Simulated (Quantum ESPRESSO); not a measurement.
```xyz
10
Lattice="2.7581 1.5924 4.8637 -2.7581 1.5924 4.8637 0.0000 -3.1848 4.8637" Properties=species:S:1:pos:R:3 pbc="T T T"
In     0.0000     0.0000     9.3803
In     0.0000     0.0000     5.2108
In     0.0000     0.0000    12.5063
In     0.0000     0.0000     2.0848
O     -1.9403    -0.1760     6.0796
O      1.9403     0.1760     8.5115
O      1.1226    -1.5924     6.0796
O     -1.1226     1.5924     8.5115
O      0.8178     1.7684     6.0796
O     -0.8178    -1.7684     8.5115
```
Geometry: a computed entry of the Materials Project; it was not checked against measured cells. It is In2O3 in R-3c; whether this form has been observed was not checked. Stability against distortions was not tested.

A lattice sum over point charges, one formal value an element (In +3, O -2), with no Sternheimer factor, costs far less than a self-consistent run. Taken along the main axis of each site's self-consistent tensor, it gives:

```
site                         V along that axis, point charges (a.u.)
---------------------------  ---------------------------------------
In (atoms 1, 2, 3, 4)                                          0.011
O (atoms 5, 6, 7, 8, 9, 10)                                   -0.068
```

Question: How do the values of the PAW reconstruction of the field gradient on a scalar-relativistic PBE ground state (a modified build of Quantum ESPRESSO, JTH datasets) compare?

Answer: 
```csv
site,"Vzz, PAW (a.u.)",PAW over point charges
In,0.411,36
O,-0.471,6.9
```
  Cores are frozen. Against all-electron runs on small test molecules, this scheme's |Vzz| missed by −17 % on In, −2 to +6 % on O. Spin–orbit coupling is left out, a limit on In.
